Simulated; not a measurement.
PtI2:
Space group P2₁/c (No. 14); a = 6.7010 Å, b = 8.7772 Å, c = 6.9557 Å, α = γ = 90.00°, β = 103.05°

| atom | site | symmetry | x | y | z |
|---|---|---|---|---|---|
| Pt | 4e | 1 | 0.7653 | 0.1281 | 0.0025 |
| I | 4e | 1 | 0.5438 | 0.1723 | 0.2638 |
| I | 4e | 1 | 0.0155 | 0.4205 | 0.2722 |

Relaxed at zero pressure with r²SCAN+D4 (plane waves, PAW).

Question: The volume is raised by 3 % and shape and atoms relax at that volume. What pressure results, and how do the axes share the change?

Answer: -0.4 GPa; a 1.1 %, b 1.1 %, c 0.8 %; the energy rises by 1 meV/atom.

Question: The gap sampled on the k-mesh is 1.39 eV before. And after?

Answer: 1.43 eV.

Question: Give the new structure.

Answer: 
Space group P2₁/c (No. 14); a = 6.773 Å, b = 8.877 Å, c = 7.009 Å, α = γ = 90.00°, β = 103.08°

```csv
atom,site,symmetry,x,y,z
Pt,4e,1,0.7694,0.1289,0.0017
I,4e,1,0.5505,0.1755,0.2611
I,4e,1,0.0155,0.4237,0.2730
```

The phase is kept; no other phase was compared at this pressure.

Space group P2_1/c. The first step of the workflow began from a Materials Project structure, measured or hypothetical; the Crystallography Open Database copy checked does not list it. Whether it is the stable phase at ambient conditions was not checked. Symmetry was held in the r²SCAN+D4 relaxation; its stability against distortions is not shown here. No spin polarisation was allowed. Scalar-relativistic: spin–orbit coupling is off unless named, which matters more the heavier the elements.

Potentials: the later of the program's two PAW sets.
